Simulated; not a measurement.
hypothetical BiWN3 (space group R3c)

```
CELL_PARAMETERS angstrom
      2.84166     1.64063     4.78600
     -2.84166     1.64063     4.78600
      0.00000    -3.28127     4.78600
ATOMIC_POSITIONS crystal
  W  0.73861 0.73861 0.73861
  W  0.23861 0.23861 0.23861
  Bi 0.50726 0.50726 0.50726
  Bi 0.00726 0.00726 0.00726
  N  0.40209 0.52745 0.95758
  N  0.95758 0.40209 0.52745
  N  0.52745 0.95758 0.40209
  N  0.02745 0.90209 0.45758
  N  0.45758 0.02745 0.90209
  N  0.90209 0.45758 0.02745
```

The volume is varied about the relaxed value V₀ at fixed cell shape. The atoms relax within the cell's symmetry.

These are PBE (plane waves to 420 eV, PAW, scalar-relativistic) values and carry that method's errors. k mesh 7×7×7 (Γ-centred), Fermi-Dirac smearing 0.05 eV. Energies are smeared free energies. Compression counts positive. With the shape held, the modulus is that of even scaling; a crystal free to change shape is softer. BiWN3 is run without spin polarisation. BiWN3 was placed on the given prototype; in this space group it isn't among the measured cells at hand, so it is a hypothetical phase, unless it forms under other conditions. BiWN3 was relaxed with its symmetry unable to fall. Spin-orbit coupling is left out, though Bi and W are heavy. The zero of ΔE is the relaxed starting cell.

```
V (Å³/atom)  ΔE (meV/atom)
-----------  -------------
12.584                23.3
12.718                15.7
12.852                 9.8
12.986                 5.4
13.120            withheld
13.254                 0.6
13.388                 0.0
13.522                 0.5
13.655                 2.1
13.789                 4.6
13.923                 7.9
14.057                12.1
14.191                16.9
```

Question: Fit a third-order Birch-Murnaghan form (E₀, V₀, B₀, B₀′ free) to the given rows and predict ΔE at V = 13.120.

Answer: Least squares on the 12 given rows: ΔE = E₀ + (9V₀B₀/16)·y²·[2 + (B₀′ − 4)y], y = (V₀/V)^(2/3) − 1, with V₀ = 13.388 Å³/atom, B₀ = 131.3 GPa (160.2 GPa = 1 eV/Å³; the term in eV is multiplied by 1000), B₀′ = 6.94, E₀ = 0.02 meV/atom; root-mean-square residual 0.03 meV/atom. At 13.120 the fit gives 2.3 meV/atom; the calculation gives 2.3 meV/atom, the same to the digits shown. For the pressure the fit gives 2.8 GPa against the computed 2.9 GPa.

(A scan under strain: stresses follow from slopes of the energy per volume, elastic moduli from its curvatures.)
